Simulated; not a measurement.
BAs:
```
BAs
1.0
    0.00000     2.28538     2.28538
    2.28538     0.00000     2.28538
    2.28538     2.28538     0.00000
B As
1 1
Direct
  0.00000   0.00000   0.00000
  0.50000   0.50000   0.50000
```

This is the PBEsol-relaxed structure.

Problem. All from the unnamed program at the PBEsol level (PAW), unless another level is named. Estimate the electronic character.

Solution. metallic (no gap).

Problem. Predict the formation energy from the elements (no fitted shifts).

Solution. 0.80 eV/atom.

Problem. Give the density of states at the Fermi level.

Solution. 0.37 states/eV per atom (mean over ±0.08 eV).

Problem. What about the gap with spin–orbit coupling?

Solution. none (metallic).

Space group Fm-3m (rock salt). The start of the workflow was typed in or built on a structure type; neither database checked (COD, Materials Project) lists it. It is not the phase usual at ambient conditions (space group No. 216). Symmetry was held in the PBEsol relaxation. At this level the phase is dynamically unstable (imaginary phonons). Its formation energy is positive at this level, so the cell may be metastable or incomplete. The references are the lowest solids computed at this level, not always the standard phases. Spin–orbit coupling is left out wherever it is not named.

Potentials: the earlier of the program's two PAW sets. The files were generated under PBE; for other functionals the program regenerates the frozen cores, and for LDA and PBEsol the local potential too.
